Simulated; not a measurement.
A: CoSn (CoSn type, space group P6/mmm), a = b = 5.2178 Å, c = 4.1725 Å, α = β = 90.00°, γ = 120.00°
B: YTe (space group P-6m2), a = 4.045 Å, b = 4.045 Å, c = 3.999 Å, α = 90.00°, β = 90.00°, γ = 120.00°
C: Ru (hcp, Mg type), a = b = 2.692 Å, c = 4.246 Å, α = β = 90.00°, γ = 120.00°
D: SrTl₂ (space group P6_3/mmc), a = 5.098 Å, b = 5.098 Å, c = 8.128 Å, α = 90.00°, β = 90.00°, γ = 120.00°
E: Tl(CuS)2 (space group I4/mmm), a = b = 3.6985 Å, c = 13.3763 Å, α = β = γ = 90.00°

Scan: energy against volume (even scaling of the relaxed cell, symmetry kept). One method and one kind of scan serve all of them; meshes and ranges differ. All were relaxed with their symmetry unable to fall. CoSn is run without spin polarisation. Ru is run without spin polarisation. Spin-orbit coupling is left out. This structure of YTe comes from the Materials Project and wasn't matched to a measured cell, so whether it has been observed is unchecked; the measured ambient cells at hand have space group No. 225. Tl(CuS)2 is run without spin polarisation. YTe is run without spin polarisation.

Question: Order them by bulk modulus at fixed cell shape (fitted) (highest first) at the level PBEsol (plane waves to 420 eV, PAW, scalar-relativistic).

Answer: C (346 GPa), A (146 GPa), B (67.3 GPa), E (51.1 GPa), D (34.7 GPa)

(Under strain, the slope of the energy per volume gives the stress and its curvature an elastic modulus.)
